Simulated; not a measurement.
FrI in the CsCl-type structure

The computed numbers are results of PBE, scalar-relativistic (no spin polarisation) in a plane-wave PAW code at 600 eV, Γ-centred 6×6×6 mesh, 0.05 eV Gaussian smearing; PAW files: the program's generated set soft_2.

```xyz
2
Lattice="4.7402 0.0000 0.0000 0.0000 4.7402 0.0000 0.0000 0.0000 4.7402" Properties=species:S:1:pos:R:3 pbc="T T T"
Fr    0.0000    0.0000    0.0000
I     2.3701    2.3701    2.3701
```

The cell came from substitution into a structure type; whether the compound takes it is for experiment to say.

Cell and atoms are those of this level's equilibrium.

Elastic constants come from the stress of slightly strained cells with relaxed atoms, in GPa, Voigt order xx, yy, zz, yz, xz, xy in the Cartesian frame of the vectors above.

```
19.96  4.54  4.54  0.00  0.00  0.00
 4.54 19.96  4.54  0.00  0.00  0.00
 4.54  4.54 19.96  0.00  0.00  0.00
 0.00  0.00  0.00  4.26  0.00  0.00
 0.00  0.00  0.00  0.00  4.26  0.00
 0.00  0.00  0.00  0.00  0.00  4.26
```

Q: Work out the Voigt, Reuss and Hill moduli.

A: Voigt: K = (C11 + C22 + C33 + 2(C12 + C13 + C23))/9 = 9.7 GPa, G = (C11 + C22 + C33 − C12 − C13 − C23 + 3(C44 + C55 + C66))/15 = 5.6 GPa. Reuss, from the compliances S = C⁻¹: K = 9.7 GPa, G = 5.2 GPa. Hill means: K = 9.7 GPa, G = 5.4 GPa.

Q: And Young's modulus, Poisson's ratio, Pugh's ratio and the anisotropy?

A: E = 9KG/(3K + G) = 13.7 GPa, ν = (3K − 2G)/(6K + 2G) = 0.26, K/G = 1.79 (over the 1.75 that Pugh's rule, made for metals, takes as the line between brittle and ductile), universal anisotropy index 5G_V/G_R + K_V/K_R − 6 = 0.43. The eigenvalues of C are 4.3, 4.3, 4.3, 15.4, 15.4, 29 GPa, all positive.

Q: What sound velocities and Debye temperature follow for a polycrystal?

A: With a density of 5.455 g/cm³ (mean mass 175.0 u, 53.26 Å³/atom), K = 9.68 and G = 5.41 GPa from the unrounded constants, v_l = √((K + 4G/3)/ρ) = 1760 m/s and v_t = √(G/ρ) = 1000 m/s. The mean [(1/v_l³ + 2/v_t³)/3]^(−1/3) is 1110 m/s, and θ_D = (ħ/k_B)(6π²/V)^(1/3) v_m ≈ 88 K, with V the volume an atom. This is the low-temperature, elastic estimate.

For a cubic crystal three numbers say it all: C11 = 20.0, C12 = 4.5, C44 = 4.3 GPa. K = (C11 + 2C12)/3 = 9.7 GPa. The two shear moduli are C44 and C′ = (C11 − C12)/2 = 7.7 GPa, so Zener's ratio C44/C′ is 0.55: the crystal is stiffest along ⟨100⟩ and softest along ⟨111⟩. The Cauchy pressure C12 − C44 is 0.2 GPa; pair forces would make it zero if every atom sat on a centre of inversion, as here.

The equation of state, an independent route, gives B0 = 9.6 GPa, against 9.7 GPa here.

It ran for 27 s on 2 threads of Arm Neoverse V1, with other jobs on the host, peak memory 0.69 GiB.

These numbers lack spin–orbit coupling.
